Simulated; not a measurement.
TiC and its competing phases

Theory: DFT PBE, scalar-relativistic, plane waves, PAW. All cells share a 420 eV cutoff and Γ-centred k meshes spaced at most about 0.3 Å⁻¹ (about 0.25 or finer for metals, 2π included). No spin polarisation.

Energies over the elements count from the elements' standard structures at the same level, with no fitted energy shifts.

All energies are static (0 K, no zero-point motion). The reference form of C is held partly by dispersion forces, which this level lacks.

The competitors are the elements and 4 reference phases of this chemical system (from databases or known types: Ti2C, Ti3C2, Ti8C5, TiC), relaxed at the same level; other known phases may be missing.

The candidate was reached from: close-packed metal layers stacked ABCB.

```
CELL_PARAMETERS angstrom
3.10119 0.00000 0.00000
-1.55060 2.68571 0.00000
0.00000 0.00000 9.78267
ATOMIC_POSITIONS crystal
Ti 0.66667 0.33333 0.75000
Ti 0.00000 0.00000 0.00000
Ti 0.33333 0.66667 0.25000
Ti 0.00000 0.00000 0.50000
C 0.33333 0.66667 0.87546
C 0.66667 0.33333 0.12454
C 0.66667 0.33333 0.37546
C 0.33333 0.66667 0.62454
```

Question: Is it stable, and against what?

Answer: Not the lowest form: another structure of the same formula lies lower. Its formation energy is -0.738 eV/atom. The lowest competing phase at this composition is this:

```csv
phase,space group,source,share of atoms,ΔE_f (eV/atom)
TiC,Fm-3m (No. 225),textbook type,1.0000,-0.831
```

The candidate lies 93 meV/atom above this phase. The candidate matches no cell in the subsets of the Crystallography Open Database and the Materials Project at hand. It is metastable at best. Checks: no imaginary mode on a 3×3×1 q mesh.
